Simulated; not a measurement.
Theory: DFT PBE, scalar-relativistic, plane waves, PAW.

Plane waves to 420 eV, a k mesh through Γ of 9×9×6 on the computed 4-atom cell and Gaussian smearing (0.02 eV); no spin polarisation.

```yaml
crystal:
  lattice:
    - [4.64823, 0.00000, 0.00000]
    - [-2.32412, 4.02549, 0.00000]
    - [0.00000, 0.00000, 5.74622]
  atoms:
    - { symbol: Ba, position: [0.00000, 0.00000, 0.02646] }
    - { symbol: Sc, position: [0.66667, 0.33333, 0.53728] }
    - { symbol: Ge, position: [0.33333, 0.66667, 0.42763] }
    - { symbol: H, position: [0.66667, 0.33333, 0.87354] }
```

Task: Is this geometry at equilibrium? Which atom feels the largest force?

Result: It isn't. Atom 4 (H) feels (0.00, 0.00, 0.37) eV/Å, 0.369 eV/Å in size.

Task: Give all forces and the stress.

Result:
| atom | Fx | Fy | Fz |
| --- | --- | --- | --- |
| Ba1 | 0.000 | 0.000 | -0.171 |
| Sc2 | 0.000 | 0.000 | -0.362 |
| Ge3 | 0.000 | 0.000 | 0.164 |
| H4 | 0.000 | 0.000 | 0.369 |
Stress (GPa, compression positive):
```
-2.19  0.00  0.00
 0.00 -2.19  0.00
 0.00  0.00 -0.89
```

Time and hardware: the PBE single point behind this (4 atoms in its input) took 54 s of wall time on one thread (processor not recorded). Launch command: `dft run input.yaml --threads 1 --pin off --max-ram 1331MiB --backend cpu --events-out ev --progress --plain --runs-dir out`. The program was a development build.
